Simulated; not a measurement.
An input:

Input:
```yaml
crystal:
  lattice:
    - [3.3306195505, 0.0, 0.0]
    - [0.0, 3.3306195505, 0.0]
    - [0.0, 0.0, 3.3306195505]
  atoms:
    - { symbol: Sc, position: [0.0, 0.0, 0.0] }
    - { symbol: Zn, position: [0.5, 0.5, 0.5] }
kpoints:
  mp_grid: { grid: [12, 12, 12] }
  band_path:
    path:
      - [[0.0, 0.0, 0.0], [0.0, 0.5, 0.0], [0.5, 0.5, 0.0], [0.0, 0.0, 0.0], [0.5, 0.5, 0.5], [0.0, 0.5, 0.0]]  # Γ-X-M-Γ-R-X
      - [[0.5, 0.5, 0.5], [0.5, 0.5, 0.0]]  # R-M
    npoints: 18
hamiltonian:
  xc: r2scan
  pseudopotentials: { kind: paw }
scf:
  n_extra_bands: 8
  convergence: { dr2_threshold: 0.0000000001 }
  occupations: { method: gaussian, width: 0.1 }
checkpoint: { write: metal.run }
output:
  forces: true
  stress: true
  eigenvalues: true
  cutoff_correction: 700 eV
  dos:
    e_range: [-15.0, 12.0]
    de: 0.05
    nscf_kmesh: { grid: [19, 19, 19] }
    projected: { site_lists: { cell: [Sc, Zn] } }
```

**Question.** How many symmetry operations and irreducible k-points will the run report?

**Answer.** 48 operations, 84 of 1728 k-points.

**Question.** With a cutoff of 500 eV, how many plane waves at Γ?

**Answer.** 925.

It took roughly 27 core-seconds on shared server cores.

Space group Pm-3m (CsCl type). The first step of the workflow began from a Materials Project structure, measured or hypothetical; the Crystallography Open Database files this formula in space group No. 221, but the cells were not matched. Its standing as an ambient phase is unchecked. The r²SCAN relaxation kept the symmetry of its start; whether a distortion lowers the energy is not shown. The run is not spin-polarised.

Potentials: the later of the program's two PAW sets.

The program is a plane-wave DFT code.
